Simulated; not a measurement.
PaGe3 in the AuCu3-type structure

Level of theory: DFT, PBEsol, scalar-relativistic, collinear spin; plane waves to 420 eV with PAW datasets, 8×8×8 k-mesh, Gaussian smearing of 0.05 eV; PAW files: the program's generated set soft_2.

```cif
data_structure
_symmetry_space_group_name_H-M 'Pm-3m'
_symmetry_Int_Tables_number 221
_cell_length_a 4.2134
_cell_length_b 4.2134
_cell_length_c 4.2134
_cell_angle_alpha 90.000
_cell_angle_beta 90.000
_cell_angle_gamma 90.000
_cell_volume 74.80
loop_
_atom_site_label
_atom_site_type_symbol
_atom_site_symmetry_multiplicity
_atom_site_Wyckoff_symbol
_atom_site_fract_x
_atom_site_fract_y
_atom_site_fract_z
_atom_site_occupancy
Pa1 Pa 1 a 0.00000 0.00000 0.00000 1
Ge1 Ge 3 c 0.00000 0.50000 0.50000 1
```

The start was a prototype's sites filled with these elements, not a measured cell.

Magnetic state: non-magnetic, site spin moments none.

The cell above was scaled in volume, its shape and atoms being fixed by the lattice's symmetry. Energies are counted from the cell above.

The cell is relaxed to zero pressure at this level.

| V (Å³/atom) | ΔE (meV/atom) | P (GPa) |
| --- | --- | --- |
| 17.95 | 12.1 | 5.3 |
| 18.33 | 3.0 | 2.5 |
| 18.70 | 0.0 | 0.0 |
| 19.07 | 2.5 | -2.2 |
| 19.45 | 10.0 | -4.2 |

Task: What do the points give for the equilibrium volume, the bulk modulus and its pressure derivative (third-order Birch–Murnaghan)?

Result: V0 = 18.71 Å³/atom, B0 = 118 GPa, B0′ = 4.5.

B0·V0 = 118.1 GPa × 18.71 Å³ = 13.79 eV/atom sets the scale: near the minimum ΔE ≈ ½ B0 V0 x², with x = V/V0 − 1, and a pressure of 1.2 GPa squeezes the volume by about 1 %. At the ends of the curve: x = −4.0 % predicts 11.3 meV/atom and the run gives 12.1; x = +4.0 % predicts 10.8 meV/atom and the run gives 10.0. The curve is steeper than the parabola on the compressed side and flatter on the expanded side: the bulk modulus rises with pressure.

Spin–orbit coupling, which matters for such heavy elements, is left out. The starting moments died out; a magnetic state reached from other starts isn't excluded. The run is a metal.

Run times: 5 of the runs behind this (inputs of 4 atoms) needed 2.6 to 4.3 s of wall time each (median 2.9 s), on 4 threads (processor not recorded). The program was a development build.
